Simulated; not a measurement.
# HfTl2PbSe2S2 — field gradients at the nuclei

The cell is a diffraction structure from the COD, relaxed with PBE at fixed cell and then changed (all 4 S of one site replaced by Se, ions relaxed).

Space group C2/c (No. 15); a = 15.4695, b = 8.2255, c = 6.7103 Å, β = 109.26°.

| site | Wyckoff | site symmetry | x | y | z |
| --- | --- | --- | --- | --- | --- |
| Hf | 4e | 2 | 0.5000 | 0.6330 | 0.2500 |
| Tl | 8f | 1 | 0.7451 | 0.8759 | 0.2346 |
| Pb | 4e | 2 | 0.5000 | 0.1169 | 0.2500 |
| Se | 8f | 1 | 0.6029 | 0.6063 | 0.0016 |
| S | 8f | 1 | 0.6072 | 0.8397 | 0.4696 |

One atom of each set is listed; the run and its k-mesh use a cell of 16 atoms with edges of 8.76, 8.76, 6.71 Å.

Level of theory: DFT, PBE, plane waves and PAW, scalar-relativistic, 420 eV cutoff, Γ-centred 4×4×5 k-points, Fermi–Dirac smearing 0.02 eV.

Conventions: |V_zz| ≥ |V_yy| ≥ |V_xx|, η = (V_xx − V_yy)/V_zz, C_Q = eQV_zz/h.

¹⁷⁹Hf: I = 9/2, Q = 3793 mb; ³³S: I = 3/2, Q = -69.40 mb. Q values from Pyykkö, Mol. Phys. 116, 1328 (2018).

```tsv
site	atoms	first shell	V_zz (10²¹ V/m²)	η	C_Q (MHz)
Hf	2	2 S at 2.49 Å, 4 Se at 2.67–2.74 Å	4.92	0.80	451
Tl	4	3 S at 3.05–3.27 Å, 3 Se at 3.08–3.24 Å	-9.13	0.17	–
Pb	2	4 S at 2.91–2.92 Å, 2 Se at 2.97 Å	4.52	0.35	–
Se	4	2 Hf at 2.67–2.74 Å, 1 Pb at 2.97 Å, 3 Tl at 3.08–3.24 Å	6.57	0.62	–
S	4	1 Hf at 2.49 Å; also 2 Pb at 2.91–2.92 Å, 3 Tl at 3.05–3.27 Å	-3.60	0.60	6.04
```

At Se V_zz points along its one bond to Pb (within 4°). At S V_zz points along its bond to Hf (within 4°).

Tl, Pb, Se have no stable isotope with a ground-state quadrupole moment in the table, so no C_Q is given.

The substituted crystal keeps its parent's cell, where the PBE pressure is 5 GPa, so with PBE the cell would grow if it were relaxed. Spin–orbit coupling is left out, which by the program's warning shifts gradients at and beside heavy atoms such as Pb and Tl by some per cent, and by up to a factor of two. With a gap of 0.4 eV on this mesh, the gradients can still move by some per cent as the k-mesh gets denser.

Cost: the run behind this (16 atoms in its input) took 6.3 min (wall time) on one thread of Arm Neoverse V2, with a peak memory of 1.6 GiB. The command was `dft run input.yaml --threads 1 --pin off --max-ram 3072MiB --backend cpu --events-out ev --progress --plain --runs-dir out`. The host was shared, so the time is rough. The program was a development build.
